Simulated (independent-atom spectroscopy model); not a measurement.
Calculated thin-foil intensities (RBEB ionisation, xraylib yields and rates) for an ideal detector. Only a fixed set of main lines is modelled (Kα, Kβ; from Sc Lℓ, Lη, Lα, Lβ1-4,6,15, Lγ1-3; from Gd Mα and Mβ, which are rough), and Siegbahn partners within 80 eV are merged at their weighted mean. Lines under 0.5 % are left out. Conditions: 120 keV beam, spectrum up to 20 keV.

Q: Which composition gives this spectrum?

```
energy (keV)  relative intensity
       1.254               100.0
       1.405                76.5
       1.449                26.2
       6.151                 2.5
       6.944                57.6
       7.058                0.67
       7.745                 4.8
       7.811                25.0
       7.909                0.59
       7.939                 6.5
       8.189                 9.8
       9.088                 4.4
       9.412                 2.8
```

In this model the signal per atom, relative to the largest, is 0.653 for the peak at 1.254, 1.00 for the peak at 1.405.

A. Er₅Mg
B. ErMg₂
C. Er₅Mg₂₄
D. ErMg₅

A: B. Assignments: 1.254 Mg Kα1,2, 1.405 Er Mα1,2, 1.449 Er Mβ, 6.151 Er Lℓ, 6.944 Er Lα1,2, 7.058 Er Lη, 7.745 Er Lβ4, 7.811 Er Lβ1, 7.909 Er Lβ6, 7.939 Er Lβ3, 8.189 Er Lβ2,15, 9.088 Er Lγ1, 9.412 Er Lγ2,3. Intensity over signal per atom gives Mg 100.0/0.653 ≈ 150, Er 76.5/1.00 ≈ 77, in the ratio 2 : 1.
